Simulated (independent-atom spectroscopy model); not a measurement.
**Ion backscattering of Rb₂ScTlF₆**

Material: Rb₂ScTlF₆, density 4.274 g/cm³ (from a DFT-relaxed cell). Calculated for a thin film: kinematic factor at the mean atomic weight, Rutherford cross section in the laboratory frame with L'Ecuyer screening, area = atoms × cross section. Energy loss, isotope splitting and nuclear resonances are left out, resolution is ideal, and atoms about as light as the ion give no peak.

Conditions: 0.1 MeV ¹H ions, scattering angle 170°.

```tsv
energy (keV)	assignment	relative intensity	kinematic factor	cross section (b/sr)
81.0	F	8.8	0.8100	10.5
91.5	Sc	7.9	0.9149	56.3
95.4	Rb	47.3	0.9543	169
98.1	Tl	100.0	0.9806	714
```

**Question.** How do the shares of the listed intensity compare with the atomic fractions?

**Answer.** Tl: 61.0 % of the intensity, 10.0 % of the atoms; Rb: 28.9 % of the intensity, 20.0 % of the atoms; F: 5.4 % of the intensity, 60.0 % of the atoms; Sc: 4.8 % of the intensity, 10.0 % of the atoms. The Rutherford cross section grows roughly as Z².
